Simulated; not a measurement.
## NiF2: relaxation

Launch command:

```bash
dft run input.yaml --threads 2 --pin off --max-ram 4096MiB --backend cpu --events-out ev --progress --plain --runs-dir out
```

input.yaml:

```yaml
crystal:
  lattice:
    - [4.566372, 0.024433, -0.014681]
    - [0.024433, 4.540354, -0.001435]
    - [-0.010153, -0.000992, 3.151902]
  atoms:
    - { symbol: Ni, position: [0.000423, 0.001182, 0.968193], spin: 2.0 }
    - { symbol: Ni, position: [0.530843, 0.488697, 0.527664], spin: -2.0 }
    - { symbol: F, position: [0.282774, 0.29705, 0.024845] }
    - { symbol: F, position: [0.148453, 0.788445, 0.416478] }
    - { symbol: F, position: [0.655828, 0.692656, 0.058943] }
    - { symbol: F, position: [0.814943, 0.189378, 0.431605] }
kpoints:
  mp_grid: { grid: [4, 4, 6], shift: [0.5, 0.5, 0.0] }
magnetization:
  spin_polarized: true
scf:
  occupations: { method: fermi_dirac, width: 0.0118 }
  lower_state_search: "off"
hamiltonian:
  pseudopotentials: { kind: paw }
  xc: pbe
  hubbard:
    projectors: all-electron-ortho-atomic
    sites: [{ species: Ni, l: d, u_eff: 5.25 }]
basis:
  ecutwfc: 420
  fft_grid_basis: typed
relax:
  max_steps: 40
output:
  forces: true
  stress: true
  eigenvalues: true
  populations: true
  elf: true
  write_potential: true
  volumetric_format: npy
  dos:
    e_range: [-12, 8]
    de: 0.05
    projected: { site_lists: { F: [F], Ni: [Ni] } }
  write_density: true
  bader: false
checkpoint:
  read: saved_state
```

Origin of the cell: a cell with some sites substituted, so it need not be a known compound.

The saved state is a converged single point of the same cell, with its larger moments on Ni1 up, Ni2 down.

Excerpt of the output:

```
Warning: output.stress: scf.convergence.dr2_threshold = 1e-7 eV (the SCF's general default) is looser than the 6e-10 eV advised for a printed stress (1e-10 eV for each atom of the cell: 6). W […]
Ni: projections on atomic orbitals take those of the free atom [Ne] 3s2 3p6 3d8 4s2, of charge +0.00 (hamiltonian.pseudopotentials.projection_atoms); the dataset's partial waves leave at most […]
F: projections on atomic orbitals take those of the free atom [He] 2s2 2p5, of charge +0.00 (hamiltonian.pseudopotentials.projection_atoms); the dataset's partial waves leave at most 1.6e-8 o […]
Pseudopotentials: kind: paw
Pseudopotential: Ni, paw, valence charge 18, recommended cutoff 420 eV (normal), Ni.paw
Pseudopotential: F, paw, valence charge 7, recommended cutoff 420 eV (normal), F.paw
Functional definition: PBE
  exchange = pbe_x(kappa = kappa, mu = beta*pi^2/3)
  correlation = pbe_c(beta = beta)
Crystal: 6 atoms, lattice volume = 65.346 Å³
Basis set: ecut = 420 eV, 1263 PW (Γ), exchange–correlation on 64×64×48 points (8 copies of the dense FFT grid, shifted against one another)
[… 11 lines left out …]
Starting moments: Σ|m| = 4 μB on 2 of 6 sites; this step starts from the density that it was given
Functional: x = pbe(κ = 0.804, μ = 0.219515), c = pbe(β = 0.066725)
SCF iter   1: F=—  HF=-14907.841634 eV  Δρ=3.11e-2  dr2=7.29e-2  dr2_m=2.82e-1  M=0.000 μB ∫|m|=3.849 μB
SCF iter   2: F=—  HF=-14909.040669 eV  Δρ=1.57e-2  dr2=3.66e-2  dr2_m=1.01e-3  M=0.000 μB ∫|m|=3.840 μB
SCF iter   3: F=—  HF=-14909.580953 eV  Δρ=1.39e-3  dr2=7.71e-4  dr2_m=2.46e-5  M=0.000 μB ∫|m|=3.839 μB
SCF iter   4: F=—  HF=-14909.588733 eV  Δρ=5.24e-4  dr2=2.30e-4  dr2_m=1.39e-5  M=0.000 μB ∫|m|=3.839 μB
SCF iter   5: F=—  HF=-14909.589246 eV  Δρ=1.72e-4  dr2=4.96e-5  dr2_m=8.46e-7  M=0.000 μB ∫|m|=3.839 μB
SCF iter   6: F=—  HF=-14909.589326 eV  Δρ=8.44e-5  dr2=1.85e-5  dr2_m=2.90e-8  M=0.000 μB ∫|m|=3.839 μB
SCF iter   7: F=—  HF=-14909.589329 eV  Δρ=5.53e-5  dr2=2.01e-6  dr2_m=1.64e-8  M=0.000 μB ∫|m|=3.839 μB
SCF iter   8: F=—  HF=-14909.589332 eV  Δρ=3.94e-5  dr2=1.12e-6  dr2_m=1.40e-8  M=0.000 μB ∫|m|=3.839 μB
SCF iter   9: F=-14909.589336 eV  HF=-14909.589336 eV  Δρ=8.96e-6  dr2=9.48e-8  dr2_m=1.05e-8  M=0.000 μB ∫|m|=3.839 μB
relax step   1: F+E_penalty+E_count = -14909.589336 eV  Δ(F+E_penalty+E_count) = +0.000e0 eV  max|allowed force component| = 2.604e0 eV/Å  Δτ_max = 0.0000 Å  (9 SCF iters, accepted)
relax step   2: F+E_penalty+E_count = -14910.178670 eV  Δ(F+E_penalty+E_count) = -5.893e-1 eV  max|allowed force component| = 1.901e0 eV/Å  Δτ_max = 0.1096 Å  (11 SCF iters, dr2 threshold 1.00e-4 eV, accepted)
relax step   3: F+E_penalty+E_count = -14910.615076 eV  Δ(F+E_penalty+E_count) = -4.364e-1 eV  max|allowed force component| = 3.487e-2 eV/Å  Δτ_max = 0.1408 Å  (10 SCF iters, dr2 threshold 1.00e-4 eV, accepted)
relax step   4: F+E_penalty+E_count = -14910.615087 eV  Δ(F+E_penalty+E_count) = -1.174e-5 eV  max|allowed force component| = 3.593e-2 eV/Å  Δτ_max = 0.0000 Å  (7 SCF iters, accepted)
relax step   5: F+E_penalty+E_count = -14910.618526 eV  Δ(F+E_penalty+E_count) = -3.439e-3 eV  max|allowed force component| = 1.136e-2 eV/Å  Δτ_max = 0.0607 Å  (12 SCF iters, accepted)
relax step   6: F+E_penalty+E_count = -14910.618770 eV  Δ(F+E_penalty+E_count) = -2.445e-4 eV  max|allowed force component| = 1.439e-3 eV/Å  Δτ_max = 0.0143 Å  (8 SCF iters, accepted)
SCF 6 converged in 8 iterations: F = -14910.618770 eV  dr2 = 4.48e-8
SCF converged after 8 iterations
Magnetization: 0.0000 μB (32.0000 up, 32.0000 down)
Absolute magnetization: 3.8523 μB (∫|ρ↑−ρ↓|, with the PAW one-centre terms)
Spin contamination: 1.9837 ħ² per cell (⟨S²⟩ above its minimum at these occupations)
Per-site moments (μB) at R_I (Å): [(1.728544, 0.816925), (-1.723668, 0.809875), (-0.026867, 0.816928), (0.026567, 0.809880), (-0.026866, 0.816925), (0.026566, 0.809875)]
Free energy (F): -14910.618770 eV
Harris-Foulkes:  -14910.618770 eV  (|F-HF|=4.18e-8)
Internal energy: -14910.618770 eV  (E = F + TS)
E sigma→0 (E₀):  -14910.618770 eV
Fermi energy:    7.949555 eV
--- Per-component energies (eV) ---
  E_band       = -1074.225866
  E_kinetic    = 1372.660877
  E_local      = -11121.455999  (includes V_loc(G=0)·N_el)
  E_nonlocal   = 1581.640520
  E_hartree    = 4535.769818
  E_xc         = -481.158563
  E_vxc        = -617.541710  (∫ρ·V_xc dr)
  E_hubbard    = 1.061649  (on-site DFT+U / exact-exchange correction)
  E_vhub       = -40.908867  (the Hubbard potential's part of the band-sum identity)
  E_paw        = -4067.052930  (= ΣΔE_a)
  E_vpaw       = -1320.174228  (= ΣTr[D̂ρ^β])
  E_aug_tail   = 0.009740  (compensation charges beyond the density's cutoff)
  E_ewald      = -6732.093883
  E_smearing   = -0.000000  (= −TS)
  Σ components = -14910.618770   (vs F -14910.618770, Δ=0.00e0)
--- Forces (eV/Å), atoms counted from 1 ---
  atom   1  Ni     0.000026    -0.000019    -0.000007
  atom   2  Ni    -0.000091     0.000093     0.000029
  atom   3  F      0.001074    -0.000565     0.000002
  atom   4  F     -0.000205    -0.001370     0.000045
  atom   5  F     -0.001122     0.000424    -0.000085
  atom   6  F      0.000322     0.001439     0.000013
  max |Σ_I F_I| component: 4.10e-6 eV/Å
--- Stress (GPa, compression-positive) ---
       10.062390      -1.152638       0.314807
       -1.152479       8.873964       0.026021
        0.314888       0.026020       5.259565
  P = ⅓ Tr σ = 8.0653 GPa (80.653 kbar)
Occupation matrices written to <dir>
--- Relaxed structure (6 steps of the walk, 6 accepted, 0 SCFs on fresh bases) ---
  F+E_penalty+E_count = -14910.618770 eV   max|allowed force component| = 1.439e-3 eV/Å
  atoms:
    - { symbol: Ni, position: [-0.011121, -0.007099, 0.987953] }
    - { symbol: Ni, position: [0.488880, 0.492901, 0.487956] }
    - { symbol: F, position: [0.319310, 0.271858, -0.013033] }
    - { symbol: F, position: [0.157097, 0.771523, 0.488737] }
    - { symbol: F, position: [0.658444, 0.713951, -0.011054] }
    - { symbol: F, position: [0.820654, 0.214273, 0.487169] }
--- Löwdin populations: 6 sites ---
  site symbol       q [e]    m [muB]
     0     Ni     16.6225     1.7655
     1     Ni     16.6236    -1.7651
     2      F      7.6410    -0.0332
     3      F      7.6378     0.0329
     4      F      7.6410    -0.0332
     5      F      7.6378     0.0329
  spilling = 0.003066 (of n_electrons = 64.000000)
```

Before:

Space group P1 (No. 1); the run's cell has a = 4.566 Å, b = 4.540 Å, c = 3.152 Å, α = 90.04°, β = 90.37°, γ = 89.39°. Shortest distances: F–Ni 1.83 Å, F–F 2.36 Å, Ni–Ni 3.15 Å.

After:

Space group P-1 (No. 2); the run's cell has a = 4.566 Å, b = 4.540 Å, c = 3.152 Å, α = 90.04°, β = 90.37°, γ = 89.39°. Shortest distances: F–Ni 1.96 Å, F–F 2.52 Å, Ni–Ni 3.15 Å.

- Free energy lowered by: 171.6 meV/atom
- Final pressure: 8.07 GPa
- Relaxation steps listed: 6
- Site moments at the end (small spheres, which read low): Ni1 +1.7, Ni2 -1.7 μB
- Total moment: 0.00 μB

Caveats: the SCF threshold is looser than advised for a stress; the magnetic state was chosen at the start cell and may not be the lowest after relaxing.

The run took 2.7 min on 2 threads of Arm Neoverse V1 (shared host), peak memory 0.5 GiB, from a saved density.
